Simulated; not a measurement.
According to the unnamed program at the LDA level (PAW), GaN in the hexagonal phase (P6_3mc; Pearson symbol hP12) relaxes to a = 3.151 Å, c = 15.428 Å. Ga on 2a has 4 nearest neighbours from 1.93 Å (tetrahedral); Ga on 2b has 4 nearest neighbours from 1.93 Å (tetrahedral); Ga on 2b has 4 nearest neighbours from 1.93 Å (tetrahedral); N on 2a has 4 nearest neighbours from 1.93 Å (tetrahedral). Its formation energy from the elements is -733 meV/atom, with no fitted shifts.

The Kohn–Sham gap is 2.01 eV (direct). The valence maximum lies at Γ and the conduction minimum at Γ. The electron mass is 0.18 mₑ (isotropic).

An equation-of-state fit gives a bulk modulus of 2020 kbar. The relaxed-ion elastic constants in GPa are C11 = 365, C12 = 145, C13 = 96.6, C33 = 415, C44 = 96.9. The elastic constants imply a Debye temperature near 630 K. Perturbation theory gives ε∞ = 5.74 (xx = yy), 5.92 (zz). Letting the ions move raises it to ε0 = 9.97 (xx = yy), 10.5 (zz). Born charges are Ga +2.61 to +2.64, N -2.64 to -2.63 e. The phonon dispersion is stable (no imaginary branch). Without the LO–TO term the highest mode at Γ lies at 725 cm^-1.

A made-up cell: these elements were put on the sites of a structure type. Its sites differ from those of the usual phase in this space group: another stacking or structure type. The LDA relaxation kept the symmetry of its start. The references are the lowest solids computed at this level, not always the standard phases (solids in place of the gases). Spin–orbit coupling is left out wherever it is not named.

Potentials: the later of the program's two PAW sets.
